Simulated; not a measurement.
Ge2W in space group P6/mmm (No. 191; W on 1a, Ge on 2d) at seven volumes, PBE in a plane-wave PAW code, shape and atoms relaxed at each. One row is withheld.

```json
[
 {"V (Å³/atom)": "14.992", "P (GPa)": "15.57"},
 {"V (Å³/atom)": "15.486", "P (GPa)": "9.47"},
 {"V (Å³/atom)": "15.981", "P (GPa)": "4.41"},
 {"V (Å³/atom)": "16.475", "P (GPa)": "0.00"},
 {"V (Å³/atom)": "16.969", "P (GPa)": "?"},
 {"V (Å³/atom)": "17.463", "P (GPa)": "-6.90"},
 {"V (Å³/atom)": "17.958", "P (GPa)": "-9.40"}
]
```

Q: Fit the shown pressures and predict the withheld one.

A: P = (3/2)B₀(x^(7/2) − x^(5/2))[1 + (3/4)(B′ − 4)(x − 1)] with x = (V₀/V)^(2/3). Least squares on the six rows gives V₀ = 16.475 Å³/atom, B₀ = 133 GPa, B′ = 4.52. At V = 16.969, x = 0.9805 and P = -3.68 GPa. The run itself gave -3.80 GPa.

The cell is a constructed one: a structure type filled with these elements; neither database checked (COD, Materials Project) lists it. COD files the formula under space group No. 139, so this cell is another polymorph or a model. Whether it is the stable phase at ambient conditions was not checked. The cell was relaxed with PBE under the symmetry of its start; its stability against distortions is not shown here. No spin polarisation was allowed. Spin–orbit coupling is left out wherever it is not named.

Potentials: the later of the program's two PAW sets.
